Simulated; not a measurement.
Input file for the program:

Input:
```yaml
crystal:
  lattice:
    - [4.5874873596, 0.0, 0.0]
    - [0.0, 2.7018777273, 0.0]
    - [0.0, 0.0, 5.1507055475]
  atoms:
    - { symbol: W, position: [0.25, 0.0, 0.8659597116] }
    - { symbol: W, position: [0.75, 0.0, 0.1340402884] }
    - { symbol: Ag, position: [0.25, 0.5, 0.3614875446] }
    - { symbol: Ag, position: [0.75, 0.5, 0.6385124554] }
kpoints:
  mp_grid: { grid: [9, 15, 8] }
hamiltonian:
  xc: pbesol
  pseudopotentials: { paw: { folder: ./paw }, kind: paw }
scf:
  occupations: { method: fermi_dirac, width: 0.1 }
phonons:
  method: dfpt
  response_accuracy: low
  eigenvectors: true
  rigid_motions: translations
```

Output (shortened):

```
Pseudopotential: W, paw, valence charge 14
Pseudopotential: Ag, paw, valence charge 19
Functional definition: PBEsol
Crystal: 4 atoms, lattice volume = 63.842 Å³
Basis set: ecut = 420 eV, 1267 PW (Γ), exchange–correlation on 64×40×72 points (8 copies of the dense FFT grid, shifted against one another)
Bands: 40, of which v1, the nominal top of the filled ones, is band 33 counted from 1 (32 counted from 0)
Symmetry: 8 space group operations
k-points: 200 of 1080 (irreducible under 4 space group operations, time reversal used)
SCF iter   1: F=—  HF=-35558.447191 eV  |F-HF|=—  |Δ(HF+E_count)|=         —  Δρ=7.98e-2  dr2=3.84e0  ethr=3.10e-3  ⟨swp⟩=4.5  Hψ=24793  notcnv=0  defer=1
preconditioner: auto → Kerker (q_TF=auto, 2.743 Å⁻¹)
SCF iter   2: F=—  HF=-35557.606269 eV  |F-HF|=—  |Δ(HF+E_count)|=   8.41e-1  Δρ=4.08e-2  dr2=9.80e-1  ethr=3.10e-3  ⟨swp⟩=2.6  Hψ=14159  notcnv=0  defer=13
SCF iter   3: F=—  HF=-35557.274635 eV  |F-HF|=—  |Δ(HF+E_count)|=   3.32e-1  Δρ=7.33e-3  dr2=3.20e-2  ethr=1.49e-3  ⟨swp⟩=2.1  Hψ=12572  notcnv=0  defer=13
SCF iter   4: F=—  HF=-35557.268499 eV  |F-HF|=—  |Δ(HF+E_count)|=   6.14e-3  Δρ=1.78e-3  dr2=1.19e-3  ethr=4.85e-5  ⟨swp⟩=2.1  Hψ=12278  notcnv=0  defer=13
SCF iter   5: F=—  HF=-35557.268503 eV  |F-HF|=—  |Δ(HF+E_count)|=   4.04e-6  Δρ=2.33e-4  dr2=3.92e-5  ethr=1.80e-6  ⟨swp⟩=2.5  Hψ=14380  notcnv=0  defer=13
SCF iter   6: F=—  HF=-35557.268501 eV  |F-HF|=—  |Δ(HF+E_count)|=   1.78e-6  Δρ=4.72e-5  dr2=2.08e-6  ethr=5.94e-8  ⟨swp⟩=2.2  Hψ=10568  notcnv=0  defer=13
SCF iter   7: F=—  HF=-35557.268499 eV  |F-HF|=—  |Δ(HF+E_count)|=   2.48e-6  Δρ=8.55e-6  dr2=8.42e-8  ethr=3.14e-9  ⟨swp⟩=2.0  Hψ=9421  notcnv=0  defer=13
SCF iter   8: F=—  HF=-35557.268499 eV  |F-HF|=—  |Δ(HF+E_count)|=   1.13e-8  Δρ=2.10e-6  dr2=4.06e-9  ethr=1.28e-10  ⟨swp⟩=2.1  Hψ=10749  notcnv=0  defer=13
SCF iter  11: F=-35557.268499 eV  HF=-35557.268499 eV  |F-HF|=7.28e-12  |Δ(HF+E_count)|=  2.18e-11  Δρ=2.50e-8  dr2=3.81e-13  ethr=1.00e-12  ⟨swp⟩=5.3  Hψ=26869  notcnv=0
SCF 1 converged in 11 iterations: F = -35557.268499 eV  dr2 = 3.81e-13
DFPT response loops at Γ: preconditioner auto → Kerker (q_TF=auto, 2.743 Å⁻¹) (partly filled bands, converged f_vac=0.000) …
SCF converged after 11 iterations
Free energy (F): -35557.268499 eV
Harris-Foulkes:  -35557.268499 eV  (|F-HF|=7.28e-12)
Internal energy: -35557.176822 eV  (E = F + TS)
E sigma→0 (E₀):  -35557.222660 eV
Entropy (-TS):   -0.091677 eV (-22.919 meV/atom)
Fermi energy:    20.408550 eV
--- Per-component energies (eV) ---
  E_band       = -593.674316
  E_kinetic    = 1776.834746
  E_local      = -5310.133521  (includes V_loc(G=0)·N_el)
  E_nonlocal   = 22.234414
  E_hartree    = 2551.802495
  E_xc         = -848.861605
  E_vxc        = -865.418424  (∫ρ·V_xc dr)
  E_paw        = -24673.446669  (= ΣΔE_a)
  E_vpaw       = -1320.797588  (= ΣTr[D̂ρ^β])
  E_aug_tail   = 0.001063  (compensation charges beyond the density's cutoff)
  E_ewald      = -9076.696940
  E_core_change = 1.089196  (= ΣΔE_core)
  E_smearing   = -0.091677  (= −TS)
  E_closure    = 0.000000  (closes the sum)
  Σ components = -35557.268499   (vs F -35557.268499, Δ=0.00e0)
  [band-id]    e_kinetic+e_local+e_nonlocal+2·e_hartree+e_vxc+e_vpaw+e_augmentation_tail = -593.674321   (vs E_band -593.674316, Δ=-5.01e-6)
--- Band table (eV; the first three rows and the last of 200) ---
  k-point 0: bands = ["-72.2243", "-72.2093", "-53.4827", "-53.4045", "-35.7515", "-35.7259", "-35.6873", "-35.6229", "-35.5876", "-35.5726", "-18.0028", "-17.8163", "-17.6175", "-17.2390", "-17.2179", "-17.1193", "11.3387", "13.4232", "13.4941", "14.0010", …
  k-point 1: bands = ["-72.2243", "-72.2093", "-53.4827", "-53.4045", "-35.7515", "-35.7258", "-35.6872", "-35.6229", "-35.5876", "-35.5726", "-18.0028", "-17.8165", "-17.6187", "-17.2390", "-17.2179", "-17.1193", "11.4594", "13.4895", "13.5230", "13.9931", …
  k-point 2: bands = ["-72.2243", "-72.2093", "-53.4828", "-53.4045", "-35.7514", "-35.7256", "-35.6870", "-35.6230", "-35.5876", "-35.5726", "-18.0028", "-17.8169", "-17.6217", "-17.2391", "-17.2181", "-17.1193", "11.8096", "13.5484", "13.6944", "13.9622", …
  k-point 199: bands = ["-72.2034", "-72.2008", "-53.3811", "-53.3678", "-35.7626", "-35.7593", "-35.7275", "-35.7228", "-35.6396", "-35.6290", "-18.1590", "-18.1345", "-17.8340", "-17.8018", "-17.3292", "-17.2668", "13.3536", "13.4976", "14.0184", "14.3222", …
--- Phonons (Γ-DFPT): 6 representative perturbations + reference, on 200 of 1080 k-points (Σ response iterations 18) ---
  ASR residual: 9.520e-4 → 0.000e0 eV/Å²; symmetrization residual: 1.728e-4 eV/Å²
  ASR residual per site (eV/Å²): 9.52e-4 9.52e-4 3.89e-4 3.89e-4
  Γ frequencies (cm⁻¹): -88.64 0.00 0.00 0.00 89.34 122.46 128.24 129.24 143.11 179.41 191.20 210.78
  non-analytic LO–TO correction: not included (Born effective charges unavailable; polar crystals: no LO–TO splitting at Γ)
```

Cost: about 4 core-minutes (a rough figure) on shared cores.

Space group Pmma. The start of the workflow was typed in or built on a structure type; neither database checked (COD, Materials Project) lists it. Whether it is the stable phase at ambient conditions was not checked. The PBEsol relaxation kept the symmetry of its start. At this level the phase is dynamically unstable (imaginary phonons). The run is not spin-polarised. Its formation energy is positive at this level, so the cell may be metastable or incomplete. As this level gives no gap, phonon frequencies hold no LO–TO term and depend on the k-mesh and smearing (Fermi–Dirac, 0.1 eV here). Spin–orbit coupling is left out wherever it is not named.

Potentials: the earlier of the program's two PAW sets. The files were generated under PBE; for other functionals the program regenerates the frozen cores, and for LDA and PBEsol the local potential too.

The program is a plane-wave DFT code.
